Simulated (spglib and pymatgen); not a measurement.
## TlI in Pm-3m

Space group Pm-3m (No. 221); a = b = c = 4.238 Å, α = β = γ = 90.00°

```tsv
atom	site	symmetry	x	y	z
Tl	1a	m-3m	0.0000	0.0000	0.0000
I	1b	m-3m	0.5000	0.5000	0.5000
```

Problem. Decompose the zone-centre vibrations into irreducible representations and say which are IR or Raman active.

Solution. Point group m-3m, 2 atoms in the primitive cell, 6 modes. Γ = 2T1u. Acoustic: T1u. IR active: T1u. Raman active: none. Silent: none. (Labels as in phonopy's character tables, standard setting.)

Problem. Which tensor components does the point group allow?

Solution. 
```
Property                                                                               Result
------------------------  -------------------------------------------------------------------
Point group                                                                              m-3m
Centre of inversion                                                                       yes
Chiral (Sohncke) group                                                                     no
Spontaneous polarisation                                                            forbidden
Dielectric tensor                                       1 independent; non-zero ε11, ε22, ε33
Piezoelectric tensor                                                                 all zero
Elastic tensor            3 independent; non-zero C11, C12, C13, C22, C23, C33, C44, C55, C66
```

(Cartesian frame: a along x, b in the xy plane; Voigt indices.)

Structure: Materials Project mp-23197, relaxed with DFT. By spglib and pymatgen, symprec 0.01 Å.
